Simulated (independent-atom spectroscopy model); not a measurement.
Simulated primary fluorescence of a thick homogeneous sample (Sherman equation, xraylib cascade cross sections); no secondary enhancement or detector response. Only a fixed set of main lines is modelled (Kα, Kβ; from Sc Lℓ, Lη, Lα, Lβ1-4,6,15, Lγ1-3; from Gd Mα and Mβ, which are rough), and Siegbahn partners within 80 eV are merged at their weighted mean. Lines under 1 keV or 0.3 % are left out. Conditions: 12 keV photons, incidence 45°, take-off 45° from the surface.

Problem. Every element of the compound shows at least one peak. Which elements are present, and in what ratio?

```
energy (keV)  relative intensity
       1.188                0.35
       1.405                0.69
       6.151                 2.3
       6.944                61.5
       7.058                 1.0
       7.745                 6.0
       7.811                41.8
       7.909                0.72
       7.939                 8.3
       8.041                91.1
       8.189                12.4
       8.905                 9.8
       9.088                 5.5
       9.412                 2.4
       9.876               100.0
      10.980                16.6
      11.101                0.37
```

Solution. ErCuGe. Assignments: 1.188 Ge Lα1,2, 1.405 Er Mα1,2, 6.151 Er Lℓ, 6.944 Er Lα1,2, 7.058 Er Lη, 7.745 Er Lβ4, 7.811 Er Lβ1, 7.909 Er Lβ6, 7.939 Er Lβ3, 8.041 Cu Kα1,2, 8.189 Er Lβ2,15, 8.905 Cu Kβ1,3, 9.088 Er Lγ1, 9.412 Er Lγ2,3, 9.876 Ge Kα1,2, 10.980 Ge Kβ1,3, 11.101 Ge Kβ2. In a thick sample the intensity ratios also depend on absorption in the matrix, so the composition follows only by matching a full calculation.
